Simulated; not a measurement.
# MnZn under pressure

Theory: DFT PBEsol, scalar-relativistic, plane waves, PAW. Settings: 420 eV cutoff, 14×14×14 k-mesh, Gaussian smearing of 0.10 eV, collinear spin.

The relaxed crystal:

```
CELL_PARAMETERS angstrom
2.93670 0.00000 0.00000
0.00000 2.93670 0.00000
0.00000 0.00000 2.93670
ATOMIC_POSITIONS crystal
Mn 0.00000 0.00000 0.00000
Zn 0.50000 0.50000 0.50000
```

Cell and atoms are relaxed at each pressure within the symmetry of the start, at zero temperature, so transitions that lower the symmetry aren't seen. The k-mesh given is that at zero pressure and may differ at others. a, b and c are the lengths of the cell vectors above.

| P (GPa) | V (Å³/atom) | V/V0 | a (Å) | b (Å) | c (Å) |
| --- | --- | --- | --- | --- | --- |
| -2 | 12.85 | 1.015 | 2.951 | 2.951 | 2.951 |
| 0 | 12.66 | 1.000 | 2.937 | 2.937 | 2.937 |
| 2 | 12.49 | 0.987 | 2.924 | 2.924 | 2.924 |
| 5 | 12.26 | 0.968 | 2.905 | 2.905 | 2.905 |
| 10 | 11.91 | 0.940 | 2.877 | 2.877 | 2.877 |
| 20 | 11.35 | 0.896 | 2.831 | 2.831 | 2.831 |
| 40 | 10.50 | 0.829 | 2.759 | 2.759 | 2.759 |

Q: What bulk modulus and pressure derivative fit these points?

A: A third-order Birch–Murnaghan fit gives B0 = 145 GPa and B0' = 4.2.

Run times: 7 of the runs behind this (inputs of 2 atoms) took 28 to 77 s of wall time each (median 54 s), on one thread of Arm Neoverse V1 (where recorded). Of these: PBEsol cell relaxation, 28 s. Some hosts were shared with other jobs. The program was a development build.
